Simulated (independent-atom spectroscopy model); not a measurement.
## Ion backscattering of TbCuPb

Material: TbCuPb, density 10.607 g/cm³ (from a DFT-relaxed cell). Simulated ion backscattering from a thin film (Rutherford cross sections with L'Ecuyer screening, mean atomic weights, no energy loss or resonances); ideal resolution, and atoms about as light as the ion give no peak.

Conditions: 0.1 MeV ¹H ions, scattering angle 170°.

```tsv
energy (keV)	assignment	relative intensity	kinematic factor	cross section (b/sr)
93.9	Cu	14.5	0.9390	106
97.5	Tb	66.4	0.9752	484
98.1	Pb	100.0	0.9809	730
```

Q: How do the shares of the listed intensity compare with the atomic fractions?

A: Pb: 55.3 % of the intensity, 33.3 % of the atoms; Tb: 36.7 % of the intensity, 33.3 % of the atoms; Cu: 8.0 % of the intensity, 33.3 % of the atoms. The Rutherford cross section grows roughly as Z².
